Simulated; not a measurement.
An elastic tensor (GPa, Voigt order, standard axes) from the unnamed program at the PBEsol level (PAW):

```csv
,1,2,3,4,5,6
1,387,134,140,0.0,0.0,0.0
2,134,373,172,0.0,0.0,0.0
3,140,172,450,0.0,0.0,0.0
4,0.0,0.0,0.0,135,0.0,0.0
5,0.0,0.0,0.0,0.0,104,0.0
6,0.0,0.0,0.0,0.0,0.0,99.6
```

**Question.** Which compound is it?
(A) AgF2, Pbca (Ag on 4a, F on 8c)
(B) Si2N2O, Cmc2_1 (Si on 8b, N on 8b, O on 4a)
(C) V2O5, Pmmn (V on 4e, O on 2a, O on 4e, O on 4e)
(D) HfO2, Pbca (Hf on 8c, O on 8c, O on 8c)

**Answer.** D, HfO2, Pbca (Hf on 8c, O on 8c, O on 8c)

The workflow started from a Materials Project entry (that database holds measured and hypothetical structures alike); the Crystallography Open Database files this formula in space group No. 61, but the cells were not matched. It is not the phase usual at ambient conditions (space group No. 14, 29). The PBEsol relaxation kept the symmetry of its start; whether a distortion lowers the energy is not shown. No spin polarisation was allowed. Scalar-relativistic: spin–orbit coupling is off unless named, which matters more the heavier the elements.

Potentials: the earlier of the program's two PAW sets. The files were generated under PBE; for other functionals the program regenerates the frozen cores, and for LDA and PBEsol the local potential too.
